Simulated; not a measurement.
According to LDA (plane waves, PAW), LaBi in the rock salt structure (Fm-3m) relaxes to a = 6.502 Å. Bi has 6 nearest neighbours from 3.25 Å (octahedral). Against the elements it lies at -104 kJ/mol of atoms, with no fitted shifts.

Electronic character: metallic (no gap).

The bulk modulus is 56.4 GPa. The relaxed-ion elastic constants in GPa are C11 = 143, C12 = 13.2, C44 = 16.5. The elastic constants imply a Debye temperature near 192 K. The highest mode at Γ lies at 112 cm⁻¹.

The workflow started from a Materials Project entry (that database holds measured and hypothetical structures alike); the Crystallography Open Database files this formula in space group No. 225, but the cells were not matched. Its standing as an ambient phase is unchecked. The LDA relaxation kept the symmetry of its start; of distortions, only those at the zone centre were tested. As this level gives no gap, shear constants depend on the k-mesh and smearing (Fermi–Dirac, 0.1 eV here). As this level gives no gap, phonon frequencies hold no LO–TO term and depend on the k-mesh and smearing (Fermi–Dirac, 0.1 eV here). The references are the lowest solids computed at this level, not always the standard phases. Scalar-relativistic: spin–orbit coupling is off unless named, which matters more the heavier the elements.

Potentials: the later of the program's two PAW sets.
